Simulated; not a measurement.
The relaxed structure here is a generated cell of Mo: the first start was made by a random draw of sites in a space group, and the end was not matched to a known phase here, so it may be hypothetical. Known forms of Mo include space group No. 229.

A relaxed structure of Mo. Space group Pm-3m (No. 221), AFLOW prototype A_cP1_221_a (A_h). Calculation: PBE (plane waves to 420 eV, PAW, scalar-relativistic).

```cif
data_Mo
_chemical_formula_sum 'Mo1'
_space_group_name_H-M_alt 'Pm-3m'
_space_group_IT_number 221
_space_group_name_Hall '-P 4 2 3'
_cell_length_a 2.59893
_cell_length_b 2.59893
_cell_length_c 2.59893
_cell_angle_alpha 90.000
_cell_angle_beta 90.000
_cell_angle_gamma 90.000
loop_
_atom_site_label
_atom_site_type_symbol
_atom_site_symmetry_multiplicity
_atom_site_Wyckoff_symbol
_atom_site_fract_x
_atom_site_fract_y
_atom_site_fract_z
_atom_site_occupancy
Mo1 Mo 1 b 0.50000 0.50000 0.50000 1
```

Volume per atom: 17.55 Å³
Band gap: no gap (metallic)
Density of states at the Fermi level: about 1.3 states/eV/atom (0.05 eV Fermi–Dirac broadening, 18×18×18 k-mesh)
Shortest distances: Mo–Mo 2.60 Å
k-mesh: 18×18×18

Band energies at high-symmetry points (eV from the Fermi level; labels of this space group; no spin-orbit coupling), from −5 eV up to 3.5 eV:

```tsv
point	energies
Γ	-4.19 -4.19
X	-3.50 -3.30 0.07 0.61 0.61
M	-2.28 1.26 1.26
R	-3.75 -3.75 -3.75
```

No spin polarisation in the result.

The run could not lower the symmetry of its start; a shaken copy of this end point relaxes with PBE to Im-3m (No. 229), 1.15 eV/atom lower.
